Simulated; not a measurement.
TaSe2:
Space group P6₃/mmc (No. 194); a = 3.471 Å, b = 3.471 Å, c = 14.312 Å, α = 90.00°, β = 90.00°, γ = 120.00°

```json
[
 {"atom": "Ta", "site": "2b", "symmetry": "-6m2", "x": "0.0000", "y": "0.0000", "z": "0.2500"},
 {"atom": "Se", "site": "4f", "symmetry": "3m.", "x": "0.3333", "y": "0.6667", "z": "0.1329"}
]
```

Relaxed with plane-wave PAW PBE. Indices refer to the conventional cell of P6_3/mmc, a = b = 3.4712 Å, c = 14.3119 Å, α = β = 90.00°, γ = 120.00°.

**Question.** Simulate the powder diffraction pattern (Cu Kα, λ = 1.54184 Å; lines above 1 %) up to 2θ = 90°.

**Answer.** Simulated powder pattern, Cu Kα, λ = 1.54184 Å (kinematic, ideal powder, no thermal factors, no anomalous dispersion; the 30 strongest lines at most, above 1 %, up to 2θ = 90°):

| 2θ (°) | d (Å) | I/Imax (%) | hkl |
|---|---|---|---|
| 12.37 | 7.156 | 100 | (0002) |
| 29.72 | 3.006 | 10 | (1 0 -1 0) |
| 30.38 | 2.942 | 21 | (1 0 -1 1) |
| 32.30 | 2.772 | 50 | (1 0 -1 2) |
| 35.29 | 2.543 | 8.8 | (1 0 -1 3) |
| 37.71 | 2.385 | 3.4 | (0006) |
| 39.14 | 2.302 | 67 | (1 0 -1 4) |
| 43.66 | 2.073 | 10 | (1 0 -1 5) |
| 48.73 | 1.869 | 23 | (1 0 -1 6) |
| 51.05 | 1.789 | 8.3 | (0008) |
| 52.74 | 1.736 | 24 | (1 1 -2 0) |
| 54.39 | 1.687 | 15 | (1 1 -2 2) |
| 60.19 | 1.537 | 3.6 | (1 0 -1 8) |
| 61.71 | 1.503 | 1.5 | (2 0 -2 0) |
| 62.09 | 1.495 | 2.6 | (2 0 -2 1) |
| 63.21 | 1.471 | 7.7 | (2 0 -2 2) |
| 65.18 | 1.431 | 2.5 | (0 0 0 10) |
| 66.52 | 1.406 | 3.4 | (1 0 -1 9) |
| 66.64 | 1.403 | 4.0 | (1 1 -2 6) |
| 67.60 | 1.386 | 14 | (2 0 -2 4) |
| 70.80 | 1.331 | 2.4 | (2 0 -2 5) |
| 73.25 | 1.292 | 3.5 | (1 0 -1 10) |
| 74.63 | 1.272 | 6.6 | (2 0 -2 6) |
| 76.47 | 1.246 | 15 | (1 1 -2 8) |
| 84.12 | 1.151 | 1.5 | (2 0 -2 8) |
| 85.79 | 1.133 | 2.1 | (2 1 -3 1) |
| 86.79 | 1.122 | 6.7 | (2 1 -3 2) |
| 88.12 | 1.109 | 6.4 | (1 0 -1 12) |
| 88.56 | 1.104 | 6.9 | (1 1 -2 10) |
| 89.78 | 1.092 | 1.6 | (2 0 -2 9) |

The workflow started from an entry of the Crystallography Open Database (COD), which files this formula under 5 space groups. Whether it is the stable phase at ambient conditions was not checked. The PBE relaxation kept the symmetry of its start; whether a distortion lowers the energy is not shown. The run is not spin-polarised. The volume moved by 15 % from the start of the relaxation. A crystal of weakly bound layers computed without a dispersion correction: the cell and the soft elastic constants depend strongly on that. Spin–orbit coupling is left out wherever it is not named.

Potentials: the later of the program's two PAW sets.
